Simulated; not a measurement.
Li$_{3}$N in space group P6/mmm (No. 191; Li on 1b, Li on 2c, N on 1a) at seven volumes, r²SCAN (plane waves, PAW), shape and atoms relaxed at each. One row is withheld.

```
V (Å³/atom)  P (GPa)  gap on the k-mesh (eV)
-----------  -------  ----------------------
9.898           6.34                    1.77
10.225          3.91                    1.67
10.551          1.82                    1.58
10.877          0.00                    1.49
11.204         -1.57                    1.41
11.530         -2.94                    1.33
11.856             ?                       ?
```

Task: Fit the shown pressures and predict the withheld one.

Result: P = (3/2)B₀(x^(7/2) − x^(5/2))[1 + (3/4)(B′ − 4)(x − 1)] with x = (V₀/V)^(2/3). Least squares on the six rows gives V₀ = 10.878 Å³/atom, B₀ = 56.3 GPa, B′ = 3.75. At V = 11.856, x = 0.9442 and P = -4.12 GPa. The run itself gave -4.12 GPa.

Task: Do the same for the gap.

Result: A parabola in y = ln(V/V₀) gives E_g = 1.49 + (-2.8)y + (1)y² eV; at y = 0.0861 that is 1.26 eV. The run gave 1.25 eV.

Symmetry was held in the r²SCAN relaxation; phonons on a q-mesh show weakly imaginary modes.

Potentials: the later of the program's two PAW sets.
